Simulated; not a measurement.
Given:

Rb2NaInCl6:
Space group Fm-3m (No. 225); a = b = c = 10.4405 Å, α = β = γ = 90.00°

```json
[
 {"atom": "Rb", "site": "8c", "symmetry": "-43m", "x": "0.2500", "y": "0.2500", "z": "0.2500"},
 {"atom": "Na", "site": "4b", "symmetry": "m-3m", "x": "0.5000", "y": "0.5000", "z": "0.5000"},
 {"atom": "In", "site": "4a", "symmetry": "m-3m", "x": "0.0000", "y": "0.0000", "z": "0.0000"},
 {"atom": "Cl", "site": "24e", "symmetry": "4m.m", "x": "0.0000", "y": "0.0000", "z": "0.2409"}
]
```
(The calculation used a cell of 10 atoms; values per cell refer to that cell.)

This is the r²SCAN-relaxed structure.

All from the unnamed program at the r²SCAN level (PAW), unless another level is named. Give the Bader charges.

Rb +0.90, Na +0.88, In +1.77, Cl -0.74 e.

The first step of the workflow began from a Materials Project structure, measured or hypothetical; the Crystallography Open Database copy checked does not list it. Its standing as an ambient phase is unchecked. The cell was relaxed with r²SCAN under the symmetry of its start; whether a distortion lowers the energy is not shown.

Potentials: the later of the program's two PAW sets.
